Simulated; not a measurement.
Question: Monolayer ScAs$_{4}$Ge$_{2}$ (MA2Z4 (octahedral core, outer Z over the far inner Z)-type, P-3m1 in the vacuum cell, 7 atoms) is relaxed with the unnamed program at the PBE level (PAW). What in-plane lattice and thickness result?

Answer: a = 3.843 Å; 10.20 Å between the outermost nuclei.

Electronic character: metallic. Work function: 5.07 eV. Gap with spin–orbit coupling: none. Highest zone-centre frequency: 293 cm^-1. Dynamical stability at Γ: no clearly imaginary mode.

The layer was typed in or built on a layer type; whether it exists free-standing was not checked. The PBE relaxation kept the symmetry of its start. The workflow began spin-polarised and lost its moments. The cell computed holds one Sc atom, so no antiferromagnetic order between Sc atoms was within reach. As this level gives no gap, phonon frequencies hold no LO–TO term and depend on the k-mesh and smearing (Fermi–Dirac, 0.1 eV here). Scalar-relativistic: spin–orbit coupling is off unless named, which matters more the heavier the elements.

Potentials: the later of the program's two PAW sets.
